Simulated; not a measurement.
BP and its competing phases

Computed with an electronic-structure code, DFT PBE, scalar-relativistic, plane waves, PAW. Settings: cutoff 420 eV, Γ-centred meshes spaced at most about 0.3 Å⁻¹, and about 0.25 Å⁻¹ or finer for metals (2π included), Gaussian smearing. No spin polarisation.

The zero of energy is the elements' standard structures at the same level; no fitted shifts are applied. The references include black phosphorus.

These are static total energies at zero pressure. The reference form of P is held partly by dispersion forces, which this level lacks.

The competitors are the elements and 2 reference phases of this chemical system (from databases or known types: B6P, BP), relaxed at the same level; other known phases may be missing.

The candidate was reached from: 4-connected net, two elements alternating.

```cif
data_structure
_symmetry_space_group_name_H-M 'Fdd2'
_symmetry_Int_Tables_number 43
_cell_length_a 3.0846
_cell_length_b 6.1034
_cell_length_c 9.4544
_cell_angle_alpha 90.000
_cell_angle_beta 90.000
_cell_angle_gamma 90.000
_cell_volume 177.99
loop_
_atom_site_label
_atom_site_type_symbol
_atom_site_symmetry_multiplicity
_atom_site_Wyckoff_symbol
_atom_site_fract_x
_atom_site_fract_y
_atom_site_fract_z
_atom_site_occupancy
B1 B 8 a 0.50000 0.00000 0.31455 1
P1 P 8 a 0.00000 0.00000 0.18545 1
```

**Question.** Where does it stand against these competitors?

**Answer.** Not the lowest form: another structure of the same formula lies lower. Its formation energy is 0.115 eV/atom. The lowest competing phase at this composition is this:

| phase | space group | source | share of atoms | ΔE_f (eV/atom) |
| --- | --- | --- | --- | --- |
| BP | F-43m (No. 216) | Materials Project | 1.0000 | -0.429 |

The candidate lies 0.54 eV/atom above this phase. The candidate matches no cell in the subsets of the Crystallography Open Database and the Materials Project at hand. The margin is far too high for a likely synthesis.
